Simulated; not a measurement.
Relaxed-ion elastic tensor of SnC (CsCl type, space group No. 221) in GPa (Voigt order), PBEsol in a plane-wave PAW code; density 7.60 g/cm³, 14.28 Å³ per atom.

```
  201   59.4   59.4    0.0    0.0    0.0
 59.4    201   59.4    0.0    0.0    0.0
 59.4   59.4    201    0.0    0.0    0.0
  0.0    0.0    0.0  -14.1    0.0    0.0
  0.0    0.0    0.0    0.0  -14.1    0.0
  0.0    0.0    0.0    0.0    0.0  -14.1
```

Question: Is the crystal mechanically stable?

Answer: No: the smallest eigenvalue of C is -14.1 GPa.

Space group Pm-3m (CsCl type). The cell is a constructed one: a structure type filled with these elements; neither database checked (COD, Materials Project) lists it. Its standing as an ambient phase is unchecked. Symmetry was held in the PBEsol relaxation. At this level the phase is dynamically unstable (imaginary phonons). As this level gives no gap, shear constants depend on the k-mesh and smearing (Fermi–Dirac, 0.1 eV here). Spin–orbit coupling is left out wherever it is not named.

Potentials: the earlier of the program's two PAW sets. The files were generated under PBE; for other functionals the program regenerates the frozen cores, and for LDA and PBEsol the local potential too.
